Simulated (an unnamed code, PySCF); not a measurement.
Name substances whose values fall in all of these windows: atomisation energy 210 to 280 kcal/mol (CCSD(T)/CBS(def2-TZVPP,def2-QZVPP) + [CCSDT(Q) - CCSD(T)]/def2-SVP, the unnamed code); mean static polarisability 54 to 77 bohr³ (PBE/def2-TZVPD, PySCF); dipole moment 1.3 to 2.2 D (PBE0/def2-TZVPD, PySCF).

One answer among several that fit: 

```json
[
 {"substance": "HCl2Ge (SMILES [Cl][GeH][Cl], multiplicity 2)", "atomisation energy": "231.7 kcal/mol", "mean static polarisability": "65.5 bohr³", "dipole moment": "1.73 D", "conditions": "electronic, to ground-state atoms. No spin-orbit coupling; gas phase, geometry B3LYP-D3(BJ)/def2-TZVP; gas phase, geometry ωB97X-D3(BJ)/def2-TZVP"}
]
```

Stability and synthesis are not judged here.
